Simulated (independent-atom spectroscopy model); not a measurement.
Simulated: specular X-ray reflectivity by Parratt recursion with Névot-Croce roughness and Henke factors; no beam divergence or background; θ is the grazing angle of incidence, not 2θ. Photon energy 10000 eV (λ = 1.2398 Å).

Question: A film of ZrO₂ lies on MgO (density 3.58 g/cm³, roughness 0.26 nm). What thickness, density and surface roughness give this curve?

| θ (°) | log₁₀ R |
| --- | --- |
| 0.07 | -0.01 |
| 0.09 | -0.01 |
| 0.11 | -0.01 |
| 0.13 | -0.02 |
| 0.15 | -0.02 |
| 0.17 | -0.02 |
| 0.19 | -0.03 |
| 0.21 | -0.04 |
| 0.23 | -0.07 |
| 0.25 | -0.27 |
| 0.27 | -0.69 |
| 0.29 | -1.09 |
| 0.31 | -1.23 |
| 0.33 | -1.28 |
| 0.35 | -1.74 |
| 0.37 | -1.64 |
| 0.39 | -1.69 |
| 0.41 | -2.08 |
| 0.43 | -2.07 |
| 0.45 | -1.98 |
| 0.47 | -2.24 |
| 0.49 | -2.49 |
| 0.51 | -2.31 |
| 0.53 | -2.35 |
| 0.55 | -2.67 |
| 0.57 | -2.73 |
| 0.59 | -2.57 |
| 0.61 | -2.68 |
| 0.63 | -2.99 |
| 0.65 | -2.95 |
| 0.67 | -2.81 |
| 0.69 | -2.95 |
| 0.71 | -3.26 |
| 0.73 | -3.16 |
| 0.75 | -3.04 |
| 0.77 | -3.19 |
| 0.79 | -3.48 |
| 0.81 | -3.36 |
| 0.83 | -3.24 |
| 0.85 | -3.40 |

Answer: The curve was made with thickness 42.5 nm, density 4.93 g/cm³ and roughness 0.37 nm. In a fit the fringe spacing fixes the thickness, the fringe contrast, and the critical angle where the film's is the higher one, the density, and the decay at high angle the roughness. Three successive clear minima on this grid, from 0.63° to 0.79°, give λ/(2Δsin θ) ≈ 44 nm without a refraction correction.
